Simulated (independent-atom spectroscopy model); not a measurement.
## X-ray reflectivity of BaTiO₃ / InP

Calculated: specular X-ray reflectivity by Parratt recursion with Névot-Croce roughness and Henke factors; no beam divergence or background; θ is the grazing angle of incidence, not 2θ. Photon energy 8047.8 eV; layers from the top.

| layer | density (g/cm³) | thickness (nm) | roughness of its top (nm) |
| --- | --- | --- | --- |
| BaTiO₃ | 5.84 | 2.95 | 0.89 |
| InP | 4.81 | substrate | 0.84 |

```
θ (°)  log₁₀ R
  0.1    -0.03
 0.15    -0.05
  0.2    -0.08
 0.25    -0.12
  0.3    -0.37
 0.35    -0.98
  0.4    -1.34
 0.45    -1.62
  0.5    -1.85
 0.55    -2.05
  0.6    -2.24
 0.65    -2.42
  0.7    -2.60
 0.75    -2.77
  0.8    -2.94
 0.85    -3.11
  0.9    -3.28
 0.95    -3.45
    1    -3.63
 1.05    -3.81
  1.1    -3.99
 1.15    -4.18
  1.2    -4.38
 1.25    -4.57
  1.3    -4.77
 1.35    -4.97
  1.4    -5.17
 1.45    -5.36
  1.5    -5.55
 1.55    -5.73
  1.6    -5.89
 1.65    -6.04
  1.7    -6.19
 1.75    -6.32
  1.8    -6.46
 1.85    -6.59
  1.9    -6.72
 1.95    -6.86
    2    -7.00
 2.05    -7.15
```

The reflectivity stays below one half from 0.3° on. Away from its ends the grid shows no minima deeper than 0.02 in log₁₀ R, and log₁₀ R is -7.2 at 2.05°.
